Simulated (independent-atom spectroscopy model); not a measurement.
X-ray reflectivity of Co / HfO₂ / Si

Calculated: specular X-ray reflectivity by Parratt recursion with Névot-Croce roughness and Henke factors; no beam divergence or background; θ is the grazing angle of incidence, not 2θ. Photon energy 8047.8 eV; layers from the top.

```tsv
layer	density (g/cm³)	thickness (nm)	roughness of its top (nm)
Co	8.08	55.2	0.65
HfO₂	8.5	35	0.99
Si	2.33	substrate	0.21
```

(θ (°), log₁₀ R): (0.060, -0.02), (0.070, -0.02), (0.080, -0.03), (0.090, -0.03), (0.100, -0.04), (0.110, -0.04), (0.120, -0.04), (0.130, -0.05), (0.140, -0.05), (0.150, -0.06), (0.160, -0.06), (0.170, -0.06), (0.180, -0.07), (0.190, -0.07), (0.200, -0.08), (0.210, -0.09), (0.220, -0.09), (0.230, -0.10), (0.240, -0.10), (0.250, -0.11), (0.260, -0.12), (0.270, -0.13), (0.280, -0.14), (0.290, -0.15), (0.300, -0.16), (0.310, -0.18), (0.320, -0.20), (0.330, -0.22), (0.340, -0.25), (0.350, -0.29), (0.360, -0.33), (0.370, -0.40), (0.380, -0.49), (0.390, -0.58), (0.400, -0.68), (0.410, -0.78), (0.420, -0.88), (0.430, -0.95), (0.440, -1.04), (0.450, -1.12)

The reflectivity stays below one half from 0.36° on. Away from its ends the grid shows no minima deeper than 0.02 in log₁₀ R, and log₁₀ R is -1.1 at 0.45°.
